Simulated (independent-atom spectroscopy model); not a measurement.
## X-ray reflectivity of HfN / Si

Simulated: specular X-ray reflectivity by Parratt recursion with Névot-Croce roughness and Henke factors; no beam divergence or background; θ is the grazing angle of incidence, not 2θ. Photon energy 6930.3 eV; layers from the top.

| layer | density (g/cm³) | thickness (nm) | roughness of its top (nm) |
| --- | --- | --- | --- |
| HfN | 12.77 | 9.74 | 0.14 |
| Si | 2.33 | substrate | 0.93 |

| θ (°) | log₁₀ R |
| --- | --- |
| 0.1 | -0.02 |
| 0.15 | -0.02 |
| 0.2 | -0.03 |
| 0.25 | -0.04 |
| 0.3 | -0.06 |
| 0.35 | -0.08 |
| 0.4 | -0.11 |
| 0.45 | -0.16 |
| 0.5 | -0.24 |
| 0.55 | -0.38 |
| 0.6 | -0.62 |
| 0.65 | -1.01 |
| 0.7 | -1.60 |
| 0.75 | -2.11 |
| 0.8 | -1.91 |
| 0.85 | -1.73 |
| 0.9 | -1.70 |
| 0.95 | -1.78 |
| 1 | -1.94 |
| 1.05 | -2.18 |
| 1.1 | -2.48 |
| 1.15 | -2.76 |
| 1.2 | -2.85 |
| 1.25 | -2.76 |
| 1.3 | -2.68 |
| 1.35 | -2.65 |
| 1.4 | -2.68 |
| 1.45 | -2.77 |
| 1.5 | -2.89 |
| 1.55 | -3.05 |
| 1.6 | -3.19 |
| 1.65 | -3.29 |
| 1.7 | -3.33 |
| 1.75 | -3.32 |
| 1.8 | -3.32 |
| 1.85 | -3.33 |
| 1.9 | -3.37 |
| 1.95 | -3.43 |
| 2 | -3.50 |
| 2.05 | -3.58 |

The reflectivity stays below one half from 0.55° on. Away from its ends the grid shows 2 minima deeper than 0.02 in log₁₀ R, and log₁₀ R is -3.6 at 2.05°.
